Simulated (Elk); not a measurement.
**Momentum density of ZrIn (P4/mmm)**

```xyz
2
Lattice="3.1406 0.0000 0.0000 0.0000 3.1406 0.0000 0.0000 0.0000 4.4541" Properties=species:S:1:pos:R:3 pbc="T T T"
Zr    0.0000    0.0000    0.0000
In    1.5703    1.5703    2.2271
```

Conventional cell: a = 3.141 Å, b = 3.141 Å, c = 4.454 Å, α = 90.00°, β = 90.00°, γ = 90.00°. Zr (atom 1) has 4 Zr at 3.14 Å and 8 In at 3.15 Å as nearest neighbours. In (atom 2) has 4 In at 3.14 Å and 8 Zr at 3.15 Å as nearest neighbours.

Unless marked otherwise, the numbers come from LDA, all-electron APW+lo in Elk 11.2.3 with local patches, scalar-relativistic. k mesh 10×10×6, Fermi-Dirac smearing of 0.054 eV, RKmax 7.5. Cell and positions are as listed in the database, not relaxed. The structure is one entry of a database and needn't be the stable phase.

The momentum density of the 31 electrons in bands (cores left out) is summed up to 8 bohr⁻¹ and integrated over planes: J(p) = ∬ ρ(p) d²p⊥, in electrons a cell per bohr⁻¹, impulse approximation, no correlation correction.

(1) What are the directional profiles (Cartesian directions)?

(2) How many electrons have |p| along the first direction under 4 bohr⁻¹?

Answers

(1) 

| p (bohr⁻¹) | J[x] | J[z] |
| --- | --- | --- |
| 0.00 | 11.643 | 11.501 |
| 0.25 | 10.628 | 10.647 |
| 0.50 | 9.128 | 9.319 |
| 0.75 | 7.421 | 7.689 |
| 1.00 | 5.773 | 5.594 |
| 1.25 | 4.646 | 4.447 |
| 1.50 | 3.615 | 3.683 |
| 1.75 | 2.819 | 2.819 |
| 2.00 | 2.182 | 2.153 |
| 2.25 | 1.699 | 1.671 |
| 2.50 | 1.259 | 1.241 |
| 2.75 | 0.943 | 0.934 |
| 3.00 | 0.694 | 0.707 |
| 3.25 | 0.524 | 0.525 |
| 3.50 | 0.394 | 0.398 |
| 3.75 | 0.301 | 0.302 |
| 4.00 | 0.230 | 0.230 |

(2) Twice the area under J[x] is 28.98 (the cutoff trims the planes, and the coarse grid in p adds an error of a per cent or so) of 31; the rest lies at higher momentum, in the tails that orthogonality to the cores and any tightly bound shells give, or beyond the cutoff.

Known limits: this read-out of Elk was held against a second program or published values on a few crystals only; momentum cutoff trims the tails of tight shells; anisotropy of a metal carries mesh noise.

Timing: the Elk run behind this (2 atoms in its input, one SCF iteration) took 2.6 min of wall time on one thread of Arm Neoverse V1. The command was `OMP_NUM_THREADS=1 elk`. The host was shared with other jobs.
